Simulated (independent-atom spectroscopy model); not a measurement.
Photoelectron survey of KLiBeF₄

Material: KLiBeF₄, density 2.332 g/cm³ (from a DFT-relaxed cell). Simulated without chemical shifts from Dirac-Slater cross sections, dipole angular factors and TPP-2M paths; analyser transmission is flat. The TPP-2M gap parameter is set to 0, which shortens the paths if the solid is an insulator. Listed are full shells bound by more than 14 eV, with kinetic energy above 150 eV and area above 1 % of the strongest (a doublet is listed only if both partners pass the cuts on binding and kinetic energy, and then whole if its stronger partner passes 1 %); Auger lines and the 2s levels of N, O and F are left out, and shallow levels are bands in real solids.

Conditions: photon energy 1253.6 eV, 54.7° between source and analyser.

```csv
binding energy (eV),assignment,relative intensity
18.3,K 3p,3.8
34.8,K 3s,2.6
111.5,Be 1s,2.0
294.6,K 2p3/2,23.1
297.3,K 2p1/2,11.8
378.6,K 2s,16.2
685.4,F 1s,100.0
```

Q: How do the shares of the listed intensity compare with the atomic fractions?

A: F: 62.7 % of the intensity, 57.1 % of the atoms; K: 36.1 % of the intensity, 14.3 % of the atoms; Be: 1.2 % of the intensity, 14.3 % of the atoms. Subshell cross sections and mean free paths differ from peak to peak. No peak is listed for Li (not excited, outside the range or under the cut).
